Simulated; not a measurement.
ZnSe:
```
ZnSe
1.0
    0.00000     2.78378     2.78378
    2.78378     0.00000     2.78378
    2.78378     2.78378     0.00000
Se Zn
1 1
Direct
  0.75000   0.75000   0.75000
  0.00000   0.00000   0.00000
```

Tensor components refer to the Cartesian frame of this cell.

Q: Give the high-frequency dielectric tensor and the Born effective charge tensors of the independent atoms from DFPT, DFT-LDA with PAW potentials.

A: 
ε∞:
```
7.52  0.00  0.00
0.00  7.52  0.00
0.00  0.00  7.52
```
Z* of atom 1 (Se), rows: field, columns: displacement, in e:
```
-1.97   0.00   0.00
 0.00  -1.97   0.00
 0.00   0.00  -1.97
```
Z* of atom 2 (Zn), rows: field, columns: displacement, in e:
```
1.97  0.00  0.00
0.00  1.97  0.00
0.00  0.00  1.97
```

Space group F-43m (zinc blende). The cell was relaxed with LDA under the symmetry of its start; phonons on a q-mesh show no instability. Spin–orbit coupling is left out wherever it is not named.

Potentials: the later of the program's two PAW sets.
